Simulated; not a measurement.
Given:

Nb2O5:
Space group C2/c (No. 15); a = 12.7856 Å, b = 4.8867 Å, c = 5.5526 Å, α = 90.00°, β = 104.37°, γ = 90.00°

```json
[
 {"atom": "Nb", "site": "8f", "symmetry": "1", "x": "0.3594", "y": "0.2586", "z": "0.2457"},
 {"atom": "O", "site": "8f", "symmetry": "1", "x": "0.2056", "y": "0.0704", "z": "0.1280"},
 {"atom": "O", "site": "4e", "symmetry": "2", "x": "0.0000", "y": "0.1058", "z": "0.7500"},
 {"atom": "O", "site": "8f", "symmetry": "1", "x": "0.3893", "y": "0.0521", "z": "0.5235"}
]
```
(The calculation used a cell of 14 atoms; values per cell refer to that cell.)

This is the PBEsol-relaxed structure.

Task: All from plane-wave PAW PBEsol, unless another level is named. Estimate the formation energy from the elements (no fitted shifts).

Result: -2.65 eV/atom.

Task: Predict the band gap.

Result: 2.60 eV (indirect).

Task: And the HSE06 gap on the PBEsol cell?

Result: 4.04 eV.

The first step of the workflow began from a Materials Project structure, measured or hypothetical; the Crystallography Open Database files this formula in space group No. 15, but the cells were not matched. Its standing as an ambient phase is unchecked. The PBEsol relaxation kept the symmetry of its start; whether a distortion lowers the energy is not shown. No spin polarisation was allowed. The references are the lowest solids computed at this level, not always the standard phases (solids in place of the gases). Scalar-relativistic: spin–orbit coupling is off unless named, which matters more the heavier the elements.

Potentials: the earlier of the program's two PAW sets. The files were generated under PBE; for other functionals the program regenerates the frozen cores, and for LDA and PBEsol the local potential too.
